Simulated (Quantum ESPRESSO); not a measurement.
```
Cs3Bi
1.0
    0.00000     4.58794     4.58794
    4.58794     0.00000     4.58794
    4.58794     4.58794     0.00000
Cs Bi
3 1
Cartesian
  2.29397   2.29397   2.29397
  6.88190   6.88190   6.88190
  4.58794   4.58794   4.58794
  0.00000   0.00000   0.00000
```

Cell and atoms were relaxed with PBEsol from Materials Project entry mp-635413, within its symmetry.

Q: What does PBE (pw.x of Quantum ESPRESSO, ONCV potentials, scalar-relativistic) give for the electronic structure near the Fermi level?

A: The PBE gap is indirect, 0.49 eV, from X to Γ; the smallest direct gap is 0.93 eV. Spin-orbit coupling is left out; with 6p states at a band edge it can lower the gap by many tenths of an eV, most of a small gap.

The structure is a Materials Project entry; no match was found in the copy of COD used, and its stability was not checked.
